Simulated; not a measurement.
Question: Monolayer Hf2NS2 (M2XT2 MXene (fcc sites)-type, P-3m1 in the vacuum cell, 5 atoms) is relaxed with PBE (plane waves, PAW). What in-plane lattice and thickness result?

Answer: a = 3.411 Å; 5.67 Å between the outermost nuclei.

Electronic character: metallic. Work function: 5.57 eV. Gap with spin–orbit coupling: none.

The layer was typed in or built on a layer type; whether it exists free-standing was not checked. Symmetry was held in the PBE relaxation; its stability against distortions is not shown here. The workflow began spin-polarised and lost its moments. Spin–orbit coupling is left out wherever it is not named.

Potentials: the later of the program's two PAW sets.
